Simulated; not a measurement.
The computed numbers are results of PBEsol, scalar-relativistic (no spin polarisation) in a plane-wave PAW code at 600 eV, 8×8×8 k-mesh, Gaussian smearing of 0.05 eV; PAW files: the program's generated set soft_2.

A compound XPd2 has these computed properties.

| Property | Result |
| --- | --- |
| Space group | P6/mmm (No. 191) |
| Conventional cell | a = 4.518 Å, b = 4.518 Å, c = 3.962 Å, α = 90.00°, β = 90.00°, γ = 120.00° |
| Volume | 23.35 Å³/atom |
| Band gap | zero (metallic) |
| Density of states at the Fermi level | 0.81 states/(eV·atom) |
| f electrons (orthogonalised atomic orbitals) | X 0.52 |
| Formation energy from the elements (0 K, uncorrected) | -0.71 eV/atom |
| Bulk modulus (Birch–Murnaghan) | 82 GPa |

Sites: X on 1a, Pd on 2d.

**Question.** Which element is X?
A. Ac
B. Pa
C. Th
D. Ra

**Answer.** A. X is Ac, so the compound is AcPd2.

This is a trial structure made by placing the elements on a prototype's sites, so it needn't be the stable form.

Spin–orbit coupling, which matters for such heavy elements, is left out.

Wall-clock times with 3 atoms in the input, where recorded: PBEsol fixed-volume relaxation (4 runs), 7.1 to 10 s each; PBEsol single point, 9.4 s. They ran on 4 threads (processor not recorded). The times give a sense of scale, and aren't a controlled comparison. The program was a development build.
